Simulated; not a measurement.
Crystals of one structure type (anti-perovskite), relaxed and computed with DFT-PBEsol with PAW potentials.

```tsv
crystal	a (Å)	ΔH_f (eV/atom)	K_Hill (GPa)	highest Γ mode, no LO–TO term (cm⁻¹)	G_Hill (GPa)	spin order, net moment (μB/atom)
GaNi3N	3.730	-0.21	220	613	69.8	moments vanished
ScPd3N	4.144	-0.27	182	403	32.3	not spin-polarised
GaPd3N	…	…	…	…	…	not spin-polarised
GaIr3N	4.046	0.54	273	297	37.4	moments vanished
```

Question: What belongs in the gaps?

Answer: 
- GaPd3N, a (Å): 4.085
- GaPd3N, ΔH_f (eV/atom): 0.07
- GaPd3N, K_Hill (GPa): 185
- GaPd3N, highest Γ mode, no LO–TO term (cm⁻¹): 519
- GaPd3N, G_Hill (GPa): 33.1

Constructed cells (a structure type filled with these elements, in neither database checked): GaNi3N, anti-perovskite. Typed or built starts, not in the databases checked: ScPd3N, anti-perovskite; GaPd3N, anti-perovskite; GaIr3N, anti-perovskite. Began spin-polarised and lost the moments: GaNi3N, anti-perovskite; GaIr3N, anti-perovskite. Unstable against the elements at this level (positive ΔH_f): GaPd3N, anti-perovskite; GaIr3N, anti-perovskite. All cells were relaxed under the symmetry of their starts (and spin orders); GaNi3N and ScPd3N have imaginary modes at Γ (35i cm⁻¹; 48i and 29i cm⁻¹), so their cubic cells are saddle points, not minima, at this level. Distortions away from Γ were not tested throughout. Named crystals with no word on spin ran without spin polarisation. Scalar-relativistic: spin–orbit coupling is off unless named, which matters more the heavier the elements.

Potentials: the earlier of the program's two PAW sets. The files were generated under PBE; for other functionals the program regenerates the frozen cores, and for LDA and PBEsol the local potential too.

Formation energies count from the lowest solids of the elements computed at the same level, not from gases.
